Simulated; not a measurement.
Level of theory: DFT, LDA, scalar-relativistic, no spin polarisation; plane waves to 600 eV with PAW datasets, 8×8×8 k-mesh, Gaussian smearing of 0.05 eV; PAW files: the program's generated set soft_2.

A crystal of composition XSi2, relaxed at this level of theory, gives this pattern between 10° and 80°.

Cu Kα1 powder pattern (kinematic, no thermal factors).
```
2θ (°)  relative intensity
 21.93                 100
 25.37                  28
 36.19                  69
 42.72                  56
 44.72                   9
 52.11                  12
 57.20                  24
 58.82                  13
 65.09                  26
 69.58                  18
 76.81                   8
```

Problem. Which lattice and cell does the pattern come from?

Solution. Cubic, space group Fm-3m (No. 225), a = 7.015 Å, b = 7.015 Å, c = 7.015 Å, α = 90.00°, β = 90.00°, γ = 90.00°. The line positions fix the lattice at most, not the space group, and lines under 1 % of the strongest aren't listed; this is the group of the computed cell.

The calculation on XSi2, where X is one element, gave:

```yaml
Band_gap: zero (metallic)
Density_of_states_at_the_Fermi_level: 0.90 states/(eV·atom)
f_electrons_orthogonalised_atomic_orbitals: X 0.55
Formation_energy_from_the_elements_0_K_uncorrected: 0.40 eV/atom (unstable against the elements)
Bulk_modulus_Birch–Murnaghan: 48 GPa
Pressure_derivative_B0′: 3.9
```

Sites: X on 4a, Si on 8c.

Problem. Which element is X?
A. Th
B. Ac
C. Pa
D. Fr

Solution. B. X is Ac, so the compound is AcSi2.

The structure was built from a prototype; whether the compound forms in it isn't claimed.

Scalar-relativistic only: spin–orbit splittings of the heavy atoms' levels are missing. The cell is a metal with an odd number of electrons, and spin polarisation wasn't tried.

Run times: 5 of the runs behind this (LDA single point; inputs of 3 atoms) took 2.5 to 12 s of wall time each (median 2.9 s), on 4 threads (processor not recorded). The program was a development build.
